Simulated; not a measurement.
C:
```
CELL_PARAMETERS angstrom
      0.00000     1.77682     1.77682
      1.77682     0.00000     1.77682
      1.77682     1.77682     0.00000
ATOMIC_POSITIONS crystal
  C  0.50000 0.50000 0.50000
  C  0.75000 0.75000 0.75000
```

Relaxed with PBEsol.

Question: Give the optical modes at the zone centre with their infrared activity from DFPT, PBEsol in a plane-wave PAW code.

Answer: Transverse frequencies, without the LO–TO term; a row sums one degenerate level.

```json
[
 {"ω (cm⁻¹)": "1305", "degeneracy": "3", "IR ((D/Å)²/amu)": "0.00", "activity": "IR-inactive", "symmetry": "T2g"}
]
```

Space group Fd-3m (diamond). The cell was relaxed with PBEsol under the symmetry of its start; phonons on a q-mesh show no instability.

Potentials: the earlier of the program's two PAW sets. The files were generated under PBE; for other functionals the program regenerates the frozen cores, and for LDA and PBEsol the local potential too.
